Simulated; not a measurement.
Ba$_{2}$ZnN$_{2}$ in space group I4/mmm (No. 139; Ba on 4e, Zn on 2a, N on 4e) under volume change, PBEsol (plane waves, PAW), shape and atoms relaxed at each volume.

| V (Å³/atom) | E − E(relaxed) (meV/atom) | P (GPa) |
|---|---|---|
| 19.805 | ? | ? |
| 20.458 | 16.0 | 4.17 |
| 21.111 | 3.7 | 1.91 |
| 21.764 | 0.0 | 0.00 |
| 22.417 | ? | ? |
| 23.070 | 12.6 | -2.91 |
| 23.723 | 26.7 | -3.99 |

### Question
Fill in the missing entries.

### Answer

- 19.805, E − E(relaxed) (meV/atom): 38.3
- 19.805, P (GPa): 6.85
- 22.417, E − E(relaxed) (meV/atom): 3.3
- 22.417, P (GPa): -1.59

### Question
What does a third-order Birch–Murnaghan fit give for V₀, B₀ and B′?

### Answer
V₀ = 21.76 Å³/atom, B₀ = 57.5 GPa, B′ = 5.0.

The first step of the workflow began from a Materials Project structure, measured or hypothetical; the Crystallography Open Database files this formula in space group No. 139, but the cells were not matched. Its standing as an ambient phase is unchecked. The PBEsol relaxation kept the symmetry of its start; its stability against distortions is not shown here. Scalar-relativistic: spin–orbit coupling is off unless named, which matters more the heavier the elements.

Potentials: the later of the program's two PAW sets.
